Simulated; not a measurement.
VSe₂ and its competing phases

Theory: DFT PBE, scalar-relativistic, plane waves, PAW. Settings: cutoff 420 eV, Γ-centred meshes spaced at most about 0.3 Å⁻¹, and about 0.25 Å⁻¹ or finer for metals (2π included), Gaussian smearing. Spin is collinear.

The zero of energy is the elements' standard structures at the same level; no fitted shifts are applied.

All energies are static (0 K, no zero-point motion). No dispersion correction is applied, so the spacing and binding between layers, chains or molecules are poorly described (P-3m1), and this can change margins and order among such cells. No Hubbard U is applied to the 3d shell of V. The reference form of Se is held partly by dispersion forces, which this level lacks. The magnetic state reached may not be the lowest.

The competitors are the elements and 6 reference phases of this chemical system (from databases or known types: V2Se9, V3Se4, V5Se4, V5Se8, VSe, VSe2), relaxed at the same level; other known phases may be missing.

The candidate was reached from: V between sheets of the Se type, stage 1.

```xyz
3
Lattice="4.2751 0.0000 0.0000 0.0000 4.2751 0.0000 0.0000 0.0000 3.3505" Properties=species:S:1:pos:R:3 pbc="T T T"
V     2.1376    2.1376    1.6753
Se    0.0000    2.1376    0.0000
Se    2.1376    0.0000    0.0000
```

Question: Is it stable, and against what?

Answer: Not the lowest form: another structure of the same formula lies lower. Its formation energy is -0.058 eV/atom. The lowest competing phase at this composition is this:

```
phase      space group             source  share of atoms  ΔE_f (eV/atom)
 VSe2  P-3m1 (No. 164)  Materials Project          1.0000          -0.700
```

The candidate lies 0.64 eV/atom above this phase. The candidate matches no cell in the subsets of the Crystallography Open Database and the Materials Project at hand. A phase this far over the hull is unlikely to be made. It carries parallel moments up to 2.1 μB.
